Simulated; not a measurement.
A run. Input:

Input:
```yaml
crystal:
  lattice:
    - [2.4160047571, -4.067830541, 0.0]
    - [2.4160047571, 4.067830541, 0.0]
    - [0.0, 0.0, 7.6920530782]
  atoms:
    - { symbol: K, position: [0.8222106581, 0.1777893419, 0.25] }
    - { symbol: K, position: [0.1777893419, 0.8222106581, 0.75] }
kpoints:
  mp_grid: { grid: [10, 10, 6] }
hamiltonian:
  xc: r2scan
  dispersion: d4
  pseudopotentials: { kind: paw }
scf:
  occupations: { method: gaussian, width: 0.1 }
relax:
  f_tol: 0.01
  max_steps: 60
  cell: { stress_tol: 0.004 }
output: { eigenvalues: true }
```

Output (shortened):

```
Pseudopotential: K, paw, valence charge 9
Functional definition: r2SCAN
Crystal: 2 atoms, lattice volume = 151.193 Å³
Basis set: ecut = 500 eV, 3871 PW (Γ), exchange–correlation on 144×144×240 points (64 copies of the dense FFT grid, shifted against one another)
Bands: 13, of which v1, the nominal top of the filled ones, is band 9 counted from 1 (8 counted from 0)
Symmetry: 8 space group operations
Space group: Cmcm (ITA 63), of the structure as read, at distance tolerance 5.3e-5 Å
k-points: 124 of 600
SCF 1 converged in 7 iterations: F = -3085.001494 eV  dr2 = 1.46e-8
relax step   1: F+E_penalty+E_count = -3085.00149375 eV  Δ(F+E_penalty+E_count) = +0.000e0 eV  max|allowed force component| = 3.246e-3 eV/Å  Δτ_max = 0.0000 Å  P = +0.014 GPa  Ω = 151.193 Å³  (7 SCF iters, dr2 threshold 1.00e-7 eV, accepted)
Crystal: 2 atoms, lattice volume = 151.266 Å³
SCF 2 converged in 6 iterations: F = -3085.001516 eV  dr2 = 8.35e-10
relax step   2: F+E_penalty+E_count = -3085.00151602 eV  Δ(F+E_penalty+E_count) = -2.226e-5 eV  max|allowed force component| = 3.151e-3 eV/Å  Δτ_max = 0.0019 Å  P = +0.012 GPa  Ω = 151.266 Å³  energy of the carried Pulay correction = -1.646e-6 eV  (6 SCF …
Crystal: 2 atoms, lattice volume = 152.362 Å³
Basis set: ecut = 500 eV, 3875 PW (Γ), exchange–correlation on 144×144×240 points (64 copies of the dense FFT grid, shifted against one another)
SCF 3 converged in 8 iterations: F = -3085.001716 eV  dr2 = 1.26e-9
relax step   3: F+E_penalty+E_count = -3085.00171650 eV  Δ(F+E_penalty+E_count) = -2.005e-4 eV  max|allowed force component| = 5.374e-4 eV/Å  Δτ_max = 0.0393 Å  P = -0.013 GPa  Ω = 152.362 Å³  energy of the carried Pulay correction = -2.638e-5 eV  (8 SCF …
Crystal: 2 atoms, lattice volume = 152.298 Å³
SCF 4 converged in 7 iterations: F = -3085.001747 eV  dr2 = 7.59e-10
relax step   4: F+E_penalty+E_count = -3085.00174741 eV  Δ(F+E_penalty+E_count) = -3.091e-5 eV  max|allowed force component| = 2.876e-4 eV/Å  Δτ_max = 0.0054 Å  P = -0.012 GPa  Ω = 152.298 Å³  energy of the carried Pulay correction = -2.494e-5 eV  (7 SCF …
Crystal: 2 atoms, lattice volume = 151.498 Å³
Basis set: ecut = 500 eV, 3843 PW (Γ), exchange–correlation on 144×144×240 points (64 copies of the dense FFT grid, shifted against one another)
SCF 5 converged in 9 iterations: F = -3085.001913 eV  dr2 = 9.98e-11
relax step   5: F+E_penalty+E_count = -3085.00191293 eV  Δ(F+E_penalty+E_count) = -1.655e-4 eV  max|allowed force component| = 1.626e-3 eV/Å  Δτ_max = 0.0462 Å  P = +0.007 GPa  Ω = 151.498 Å³  energy of the carried Pulay correction = -6.971e-6 eV  (9 SCF …
Crystal: 2 atoms, lattice volume = 151.529 Å³
SCF 6 converged in 7 iterations: F = -3085.001932 eV  dr2 = 5.42e-10
relax step   6: F+E_penalty+E_count = -3085.00193248 eV  Δ(F+E_penalty+E_count) = -1.955e-5 eV  max|allowed force component| = 7.226e-4 eV/Å  Δτ_max = 0.0065 Å  P = +0.006 GPa  Ω = 151.529 Å³  energy of the carried Pulay correction = -7.659e-6 eV  (7 SCF …
Crystal: 2 atoms, lattice volume = 151.706 Å³
Basis set: ecut = 500 eV, 3851 PW (Γ), exchange–correlation on 144×144×240 points (64 copies of the dense FFT grid, shifted against one another)
SCF 7 converged in 7 iterations: F = -3085.001949 eV  dr2 = 2.01e-10
relax step   7: F+E_penalty+E_count = -3085.00194917 eV  Δ(F+E_penalty+E_count) = -1.669e-5 eV  max|allowed force component| = 1.928e-4 eV/Å  Δτ_max = 0.0007 Å  P = +0.002 GPa  Ω = 151.706 Å³  energy of the carried Pulay correction = -1.162e-5 eV  (7 SCF …
Crystal: 2 atoms, lattice volume = 151.771 Å³
SCF 8 converged in 8 iterations: F = -3085.001950 eV  dr2 = 1.38e-11
relax step   8: F+E_penalty+E_count = -3085.00194994 eV  Δ(F+E_penalty+E_count) = -7.752e-7 eV  max|allowed force component| = 1.682e-4 eV/Å  Δτ_max = 0.0013 Å  P = +0.001 GPa  Ω = 151.771 Å³  energy of the carried Pulay correction = -1.307e-5 eV  (8 SCF …
Crystal: 2 atoms, lattice volume = 151.810 Å³
SCF 9 converged in 10 iterations: F = -3085.001950 eV  dr2 = 1.61e-14
relax step   9: F+E_penalty+E_count = -3085.00194980 eV  Δ(F+E_penalty+E_count) = +1.391e-7 eV  max|allowed force component| = 2.366e-5 eV/Å  Δτ_max = 0.0012 Å  P =  0.000 GPa  Ω = 151.810 Å³  energy of the carried Pulay correction = -1.394e-5 eV  (10 SCF iters, accepted)
Crystal: 2 atoms, lattice volume = 151.810 Å³
SCF 10 converged in 7 iterations: F = -3085.001970 eV  dr2 = 5.01e-14
relax step  10: F+E_penalty+E_count = -3085.00197018 eV  Δ(F+E_penalty+E_count) = -2.038e-5 eV  max|allowed force component| = 2.881e-5 eV/Å  Δτ_max = 0.0000 Å  P =  0.000 GPa  Ω = 151.810 Å³  stress off target by 3.91e-4 GPa  SCF on the basis re-selected at …
SCF converged after 7 iterations
Stability not checked: this state was not tested for a lower state beside it, because too few of the mixer's solves of this state at the end of the SCF gave a …
Free energy (F): -3085.001970 eV
Harris-Foulkes:  -3085.001970 eV  (|F-HF|=1.82e-12)
Internal energy: -3084.995348 eV  (E = F + TS)
E sigma→0 (E₀):  -3084.998659 eV
Entropy (-TS):   -0.006623 eV (-3.311 meV/atom)
Fermi energy:    1.667783 eV
--- Per-component energies (eV) ---
  E_band       = -301.314810
  E_kinetic    = 504.357525
  E_local      = -1522.037929  (includes V_loc(G=0)·N_el)
  E_nonlocal   = 25.537713
  E_hartree    = 543.418928
  E_xc         = -264.442667
  E_vxc        = -368.031073  (∫ρ·V_xc dr)
  E_paw        = -1575.792702  (= ΣΔE_a)
  E_vpaw       = -50.342611  (= ΣTr[D̂ρ^β])
  E_aug_tail   = -0.000004  (compensation charges beyond the density's cutoff)
  E_vtau       = 22.363715  (kinetic-family band-sum trace: ∫τ·v_τ [+ j·A + Jᵃ·Aᵃ] dr)
  E_ewald      = -795.603318
  E_disp       = -0.040523  (pairwise vdW)
  E_core_change = -0.392370  (= ΣΔE_core)
  E_smearing   = -0.006623  (= −TS)
  E_closure    =  0.000000  (closes the sum)
  Σ components = -3085.001970   (vs F -3085.001970, Δ=0.00e0)
--- Forces (eV/Å), atoms counted from 1 ---
  atom   1  K      0.00000000    -0.00002881     0.00000000
  atom   2  K      0.00000000     0.00002881     0.00000000
  max |Σ_I F_I| component: 0.0 eV/Å
--- Stress (GPa, compression-positive) ---
       -0.000272       0.000000       0.000000
        0.000000       0.000274       0.000000
        0.000000       0.000000      -0.000391
  P = ⅓ Tr σ = -0.0001 GPa (-0.001 kbar)
--- Band table (eV; the first three rows and the last of 124) ---
  k-point 0: bands = ["-31.9105", "-31.9069", "-14.6491", "-14.5940", "-14.5939", "-14.5849", "-14.5849", "-14.5849", "-0.5786", "2.1621", "2.1895", "6.1387", "6.1429"]
  k-point 1: bands = ["-31.9103", "-31.9072", "-14.6449", "-14.5934", "-14.5933", "-14.5893", "-14.5855", "-14.5855", "-0.4925", "1.4074", "3.0048", "6.0717", "6.1234"]
  k-point 2: bands = ["-31.9096", "-31.9078", "-14.6333", "-14.6012", "-14.5917", "-14.5917", "-14.5872", "-14.5872", "-0.2376", "0.7316", "3.8608", "5.4876", "6.1223"]
  k-point 123: bands = ["-31.9065", "-31.9065", "-14.6448", "-14.6448", "-14.6015", "-14.6015", "-14.6006", "-14.6006", "2.3830", "2.3830", "2.5483", "2.5483", "5.0765"]
--- Relaxed structure (9 steps of the walk, 9 accepted, 1 SCFs on fresh bases) ---
  F+E_penalty+E_count = -3085.00197018 eV   max|allowed force component| = 2.881e-5 eV/Å   (the final SCF, on the basis selected at the relaxed cell)
  cell:  # Å, volume = 151.8100 Å³
    - [2.3833840582652464, -4.126493868568067, 0.0]
    - [2.3833840582652464, 4.126493868568067, 0.0]
    - [0.0, 0.0, 7.7178280450485435]
  atoms:
    - { symbol: K, position: [0.8332119067487556, 0.1667880932512446, 0.25] }
    - { symbol: K, position: [0.1667880932512446, 0.8332119067487556, 0.75] }
```

Cost: around 5 core-minutes (rough) on shared cores.

The input is an orthorhombically distorted hcp cell (Cmcm), which relaxes to hcp (Mg type, P6_3/mmc) within a small tolerance. The first step of the workflow began from a Materials Project structure, measured or hypothetical; the Crystallography Open Database copy checked does not list it. It is not the phase usual at ambient conditions (space group No. 229). The Cmcm symmetry was held in the r²SCAN+D4 relaxation; whether a distortion that breaks it lowers the energy is not shown. The pairwise dispersion correction was not fitted to metals. Point labels and valley counts follow the cell and symmetry of the run, lower than the named group.

Potentials: the later of the program's two PAW sets.

The program is a plane-wave DFT code.
